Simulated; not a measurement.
## Is this K2Ca3Cl stable against decomposition?

Method: DFT PBE, scalar-relativistic, plane waves, PAW. All cells share a 420 eV cutoff and Γ-centred k meshes spaced at most about 0.3 Å⁻¹ (about 0.25 or finer for metals, 2π included). No spin polarisation.

Formation energies are uncorrected and refer to the elements' standard structures at the same level (Cl₂ as a molecule).

Temperature and zero-point effects are left out. A magnetic state wasn't ruled out in cells without spin, among them K2Ca3Cl P-4m2.

The competitors are the elements and 7 reference phases of this chemical system (from databases or known types: CaCl, CaCl2, K3Ca, KCa3, KCaCl3, KCl, KCl3), relaxed at the same level; other known phases may be missing.

The candidate was reached from: Hf2CuSb3 type (P-4m2).

```xyz
6
Lattice="4.0096 0.0000 0.0000 0.0000 4.0096 0.0000 0.0000 0.0000 17.6653" Properties=species:S:1:pos:R:3 pbc="T T T"
K     0.0000    2.0048   13.5245
K     2.0048    0.0000    4.1408
Ca    2.0048    2.0048    0.0000
Ca    0.0000    2.0048    7.4990
Ca    2.0048    0.0000   10.1662
Cl    0.0000    0.0000    0.0000
```

The lowest competing mixture at this composition:

```tsv
phase	space group	source	share of atoms	ΔE_f (eV/atom)
K	-	element	0.1667	-0.0013
Ca	-	element	0.5000	0.000
KCl	Fm-3m (No. 225)	COD	0.3333	-1.999
```

The lowest database cell of K (-0.0013) lies slightly below the reference, hence the non-zero entry.

**Question.** What are the hull's energy here, the candidate's formation energy and its margin?

**Answer.** The hull lies at -0.666 eV/atom, the weighted sum of the last column. The candidate has -0.394 eV/atom, which is 0.27 eV/atom above it. The candidate matches no cell in the subsets of the Crystallography Open Database and the Materials Project at hand. The margin is far too high for a likely synthesis.
